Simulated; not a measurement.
Pb:
```cif
data_Pb2
_chemical_formula_sum 'Pb2'
_space_group_name_H-M_alt 'P63/mmc'
_space_group_IT_number 194
_space_group_name_Hall '-P 6c 2c'
_cell_length_a 3.44380
_cell_length_b 3.44380
_cell_length_c 5.85895
_cell_angle_alpha 90.000
_cell_angle_beta 90.000
_cell_angle_gamma 120.000
loop_
_atom_site_label
_atom_site_type_symbol
_atom_site_symmetry_multiplicity
_atom_site_Wyckoff_symbol
_atom_site_fract_x
_atom_site_fract_y
_atom_site_fract_z
_atom_site_occupancy
Pb1 Pb 2 c 0.33333 0.66667 0.25000 1
```

Relaxed with PBEsol.

**Question.** Decompose the optical modes at the zone centre into irreducible representations, and say which are infrared and Raman allowed.

**Answer.** Point group 6/mmm: Γ_opt = B1g + E2g. Infrared: none. Raman: E2g.

**Question.** Assign frequencies (DFPT, PBEsol (plane waves, PAW)).

**Answer.** E2g 19, B1g 61 cm⁻¹.

Subscripts of B labels follow the axes of the standard setting.

Space group P6_3/mmc (hcp (Mg type)). The first step of the workflow began from a Materials Project structure, measured or hypothetical; the Crystallography Open Database files this formula in space group No. 194, but the cells were not matched. It is not the phase usual at ambient conditions (space group No. 225). The PBEsol relaxation kept the symmetry of its start; of distortions, only those at the zone centre were tested. As this level gives no gap, phonon frequencies hold no LO–TO term and depend on the k-mesh and smearing (Fermi–Dirac, 0.1 eV here). Spin–orbit coupling is left out wherever it is not named.

Potentials: the later of the program's two PAW sets.
